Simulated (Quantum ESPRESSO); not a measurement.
NaPH$_{3}$NO$_{3}$, space group P6₃ (No. 173):

```
NaH3NO3P
1.0
    5.80626     0.00000     0.00000
   -2.90313     5.02837     0.00000
    0.00000     0.00000     6.14105
Na H P N O
2 6 2 2 6
Direct
  0.00000   0.00000   0.99931
  0.00000   0.00000   0.49931
  0.49177   0.64678   0.66247
  0.84499   0.49177   0.16247
  0.35322   0.84499   0.66247
  0.50823   0.35322   0.16247
  0.15501   0.50823   0.66247
  0.64678   0.15501   0.16247
  0.33333   0.66667   0.30765
  0.66667   0.33333   0.80765
  0.33333   0.66667   0.60177
  0.66667   0.33333   0.10177
  0.14796   0.77314   0.24999
  0.37482   0.14796   0.74999
  0.22686   0.37482   0.24999
  0.85204   0.22686   0.74999
  0.62518   0.85204   0.24999
  0.77314   0.62518   0.74999
```
Geometry: a computed entry of the Materials Project; it was not checked against measured cells. It is NaPH3NO3 in P6₃; whether this form has been observed was not checked. Stability against distortions was not tested. Forces on the atoms reach 0.14 eV/Å at this level.

```csv
site,Wyckoff letter,site symmetry
Na,a,3
H,c,1
P,b,3
N,b,3
O,c,1
```

Cores are frozen. Against all-electron runs on small test molecules, this scheme's |Vzz| missed by −3 to +1 % on H, −2 to +6 % on O. P had no test against all-electron runs.

Task: Where does symmetry force the field gradient to vanish or to be axial, and what does PBE PAW (JTH datasets; density from pw.x of a modified build of Quantum ESPRESSO, gradients reconstructed from it by a script) give?

Result: 
```csv
site,by symmetry,Vzz (a.u.),η_Q
Na,"axial, η = 0 (an axis of order 3 or more)",under 0.02,–
H,η is free,0.236,0.02
P,"axial, η = 0 (an axis of order 3 or more)",0.714,0.00
N,"axial, η = 0 (an axis of order 3 or more)",under 0.02,–
O,η is free,0.838,0.10
```
